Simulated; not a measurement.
Starting cell, Cu3N (ReO3 type, space group Pm-3m):

```
CELL_PARAMETERS angstrom
      3.78721     0.00000     0.00000
      0.00000     3.78721     0.00000
      0.00000     0.00000     3.78721
ATOMIC_POSITIONS crystal
  N  0.00000 0.00000 0.00000
  Cu 0.50000 0.00000 0.00000
  Cu 0.00000 0.00000 0.50000
  Cu 0.00000 0.50000 0.00000
```

In this cell atom 2 (Cu, nearest neighbour N at 1.894 Å; its periodic images, 3.8 Å or more away, move with it) is moved by u·(1.000, 0.000, 0.000) + v·(0.000, 0.000, 1.000); the rest is frozen.

These are r2SCAN (plane waves to 500 eV, PAW, scalar-relativistic) values and carry that method's errors. k mesh 7×7×7 (Γ-centred), Fermi-Dirac smearing 0.05 eV. Energies are smeared free energies. Cu3N is run without spin polarisation. Cu3N was relaxed with its symmetry unable to fall.

Changes of ΔE (meV/cell) from the point u = 0.000 Å, v = 0.000 Å when one coordinate moves alone (two changes are said to add if the coupling is within 5 % of the smaller one, nearly so within 20 %):

```csv
point,change
"u = 0.000 Å, v = -0.280 Å",94.0
"u = 0.000 Å, v = -0.140 Å",21.6
"u = -0.280 Å, v = 0.000 Å",991.7
"u = -0.140 Å, v = 0.000 Å",219.2
"u = 0.140 Å, v = 0.000 Å",219.2
"u = 0.280 Å, v = 0.000 Å",991.7
"u = 0.000 Å, v = 0.140 Å",21.6
"u = 0.000 Å, v = 0.280 Å",94.0
```

Question: What is the change at u = 0.140 Å, v = -0.140 Å, where both move, and how far is it from the sum?

Answer: The sum of the single changes is 219.2 + (21.6) = 240.8; the calculation gives 237.0, so the coupling contributes -3.8 (under 20 % of the smaller single change, nearly additive).

Question: What is the change at u = -0.280 Å, v = 0.280 Å, where both move, and how far is it from the sum?

Answer: The sum of the single changes is 991.7 + (94.0) = 1085.7; the calculation gives 1017.8, so the coupling contributes -67.9 (over 20 % of the smaller single change, not additive).

Question: What is the change at u = -0.140 Å, v = 0.280 Å, where both move, and how far is it from the sum?

Answer: The sum of the single changes is 219.2 + (94.0) = 313.2; the calculation gives 299.9, so the coupling contributes -13.3 (under 20 % of the smaller single change, nearly additive).

(A displaced cell: forces are minus the slopes of the energy, force constants its curvatures, and phonons follow from these.)
